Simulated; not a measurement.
### Question
Monolayer Mo₂N₃ (prismatic M2X3-type, P-6m2 in the vacuum cell, 5 atoms) is relaxed with plane-wave PAW r²SCAN+D4. What in-plane lattice and thickness result?

### Answer
a = 2.882 Å; 5.10 Å between the outermost nuclei.

Electronic character: metallic. Work function: 7.17 eV. Gap with spin–orbit coupling: none.

The layer was typed in or built on a layer type; whether it exists free-standing was not checked. Symmetry was held in the r²SCAN+D4 relaxation; whether a distortion lowers the energy is not shown. The workflow began spin-polarised and lost its moments. Scalar-relativistic: spin–orbit coupling is off unless named, which matters more the heavier the elements.

Potentials: the later of the program's two PAW sets.
